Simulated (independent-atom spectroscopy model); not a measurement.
## X-ray reflectivity of Pt / SiC

Calculated: specular X-ray reflectivity by Parratt recursion with Névot-Croce roughness and Henke factors; no beam divergence or background; θ is the grazing angle of incidence, not 2θ. Photon energy 8047.8 eV; layers from the top.

| layer | density (g/cm³) | thickness (nm) | roughness of its top (nm) |
| --- | --- | --- | --- |
| Pt | 20.24 | 2.44 | 0.15 |
| SiC | 3.21 | substrate | 0.35 |

(θ (°), log₁₀ R): (0.100, -0.02), (0.150, -0.03), (0.200, -0.04), (0.250, -0.07), (0.300, -0.26), (0.350, -0.38), (0.400, -0.48), (0.450, -0.58), (0.500, -0.67), (0.550, -0.77), (0.600, -0.86), (0.650, -0.95), (0.700, -1.04), (0.750, -1.13), (0.800, -1.22), (0.850, -1.31), (0.900, -1.40), (0.950, -1.49), (1.000, -1.59), (1.050, -1.69), (1.100, -1.79), (1.150, -1.89), (1.200, -2.00), (1.250, -2.11), (1.300, -2.23), (1.350, -2.35), (1.400, -2.48), (1.450, -2.61), (1.500, -2.75), (1.550, -2.91), (1.600, -3.07), (1.650, -3.24), (1.700, -3.43), (1.750, -3.62), (1.800, -3.80), (1.850, -3.94), (1.900, -4.02), (1.950, -4.02), (2.000, -3.97), (2.050, -3.90), (2.100, -3.83), (2.150, -3.77), (2.200, -3.73), (2.250, -3.69), (2.300, -3.67), (2.350, -3.65), (2.400, -3.65), (2.450, -3.65), (2.500, -3.66), (2.550, -3.67)

The reflectivity stays below one half from 0.35° on. Away from its ends the grid shows 1 minimum deeper than 0.02 in log₁₀ R, and log₁₀ R is -3.7 at 2.55°.
